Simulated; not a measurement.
AgI:
```
AgI
1.0
    4.68044     0.00000     0.00000
   -2.34022     4.05338     0.00000
    0.00000     0.00000     7.64668
Ag I
2 2
Direct
  0.33333   0.66667   0.00244
  0.66667   0.33333   0.50244
  0.33333   0.66667   0.37746
  0.66667   0.33333   0.87746
```

Relaxed with HSE06. Special points in fractions of this cell's reciprocal vectors: Γ (0.000, 0.000, 0.000); M (0.500, 0.000, 0.000); K (0.333, 0.333, 0.000); A (0.000, 0.000, 0.500); L (0.500, 0.000, 0.500); H (0.333, 0.333, 0.500).

Q: List the band energies nearest the valence-band maximum at these points for the unnamed program at the HSE06 level (PAW).

A: In eV from the valence-band maximum; about four levels below and three above (degenerate sets whole), none deeper than 8.9 eV; points with the same levels are listed once.

| k | below | above |
|---|---|---|
| Γ | -0.68 -0.68 -0.06 0.00 0.00 | 2.53 3.85 7.04 7.04 |
| M | -2.19 -1.72 -1.00 -0.69 | 4.53 4.78 5.92 |
| K | -2.58 -1.50 -1.50 -1.29 | 5.55 5.71 5.71 |
| A | -0.35 -0.35 -0.35 -0.35 | 3.82 3.82 6.80 6.80 |
| L | -1.20 -1.20 -1.19 -1.19 | 4.45 4.45 6.06 6.06 |
| H | -1.92 -1.92 -1.08 -1.08 | 5.15 5.15 6.80 6.80 |

Space group P6_3mc (wurtzite). The HSE06 relaxation kept the symmetry of its start. The run is not spin-polarised. The hybrid was solved on a coarse mesh, the path and, where they were found, the r²SCAN edge points; its band edges are the extreme levels among these. Scalar-relativistic: spin–orbit coupling is off unless named, which matters more the heavier the elements.

Potentials: the earlier of the program's two PAW sets. The files were generated under PBE; for other functionals the program regenerates the frozen cores, and for LDA and PBEsol the local potential too.
